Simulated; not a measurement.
Starting cell, CsPbF3 (cubic perovskite):

```
CELL_PARAMETERS angstrom
      4.83343     0.00000     0.00000
      0.00000     4.83343     0.00000
      0.00000     0.00000     4.83343
ATOMIC_POSITIONS crystal
  Cs 0.50000 0.50000 0.50000
  Pb 0.00000 0.00000 0.00000
  F  0.00000 0.50000 0.00000
  F  0.50000 0.00000 0.00000
  F  0.00000 0.00000 0.50000
```

In each cell atom 1 (Cs, nearest neighbour F at 3.418 Å; its periodic images, 4.8 Å or more away, move with it) moves by s·(1.000, 0.000, 0.000) (along Cartesian x), the rest being held.

Level of theory: r2SCAN (plane waves to 500 eV, PAW, scalar-relativistic). k mesh 6×6×6 (Γ-centred), Fermi-Dirac smearing 0.05 eV. Energies are smeared free energies. CsPbF3 was relaxed with its symmetry unable to fall. Spin-orbit coupling is left out, though Pb is heavy. The zero of ΔE is the undisplaced structure.

```
s (Å)   ΔE (meV/cell)
------  -------------
-1.030            524
-0.824       withheld
-0.618            148
-0.412             59
-0.206             14
0.000               0
0.206              14
0.412              59
0.618             148
0.824        withheld
1.030             524
```

### Question
Fit an even polynomial form (powers 2, 4) to the given rows and predict ΔE at s = 0.824.

### Answer
Least squares on the 9 given rows: ΔE = (325.6)·s² + (158.7)·s⁴, in meV/cell with s in Å; root-mean-square residual 0.5 meV/cell. At 0.824 the fit gives 294 meV/cell; the calculation gives 297 meV/cell, so the interpolation is off by -3 (-1.0 %). The quadratic term alone would give 221 meV/cell.

(A displaced cell: forces are minus the slopes of the energy, force constants its curvatures, and phonons follow from these.)
